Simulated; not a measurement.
CdO:
```xyz
2
Lattice="2.9324 0.0000 0.0000 0.0000 2.9324 0.0000 0.0000 0.0000 2.9324" Properties=species:S:1:pos:R:3 pbc="T T T"
Cd     0.0000     0.0000     0.0000
O      1.4662     1.4662     1.4662
```

This is the PBE-relaxed structure.

**Question.** All from the unnamed program at the PBE level (PAW), unless another level is named. Give the electronic character.

**Answer.** metallic (no gap).

**Question.** Give the density of states at the Fermi level.

**Answer.** 0.14 states/eV per atom (mean over ±0.08 eV).

**Question.** What about the formation energy from the elements (no fitted shifts)?

**Answer.** -597 meV/atom.

Space group Pm-3m (CsCl type). The cell is a constructed one: a structure type filled with these elements; neither database checked (COD, Materials Project) lists it. It is not the phase usual at ambient conditions (space group No. 225). The cell was relaxed with PBE under the symmetry of its start; whether a distortion lowers the energy is not shown. The references are the lowest solids computed at this level, not always the standard phases (solids in place of the gases). Scalar-relativistic: spin–orbit coupling is off unless named, which matters more the heavier the elements.

Potentials: the later of the program's two PAW sets.
